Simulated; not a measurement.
TiS2 (CdI2 type)

```
TiS2
1.0
    3.40998     0.00000     0.00000
   -1.70499     2.95313     0.00000
    0.00000     0.00000     5.74081
Ti S
1 2
Direct
  0.00000   0.00000   0.00000
  0.33333   0.66667   0.24491
  0.66667   0.33333   0.75509
```

Equation-of-state scan: isotropic scaling of the cell above, V₀ being its volume. The atoms relax within the cell's symmetry.

The numbers are results of r2SCAN+rVV10 (plane waves to 500 eV, PAW, scalar-relativistic), not measurements. k mesh 16×16×8 (Γ-centred), Fermi-Dirac smearing 0.05 eV. Energies are smeared free energies. Stress and pressure are positive under compression. The relaxation of TiS2 began in P3m1 and ended in P-3m1, the group of the cell above. TiS2 is run without spin polarisation. TiS2 was relaxed with its symmetry unable to fall. ΔE is measured from the relaxed starting cell.

**Question.** Estimate the ΔE (kJ/mol of atoms) and P (GPa) for V/V₀ = 0.950, 0.960, 0.970, 0.980, 1.010, 1.030, 1.050, 1.060.

**Answer.** 
```
V/V₀   ΔE (kJ/mol of atoms)  P (GPa)
-----  --------------------  -------
0.950                   0.8      2.9
0.960                   0.5      2.2
0.970                   0.3      1.6
0.980                   0.1      1.1
1.010                   0.0     -0.5
1.030                   0.3     -1.4
1.050                   0.7     -2.2
1.060                   1.0     -2.6
```

(Under strain, the slope of the energy per volume gives the stress and its curvature an elastic modulus.)
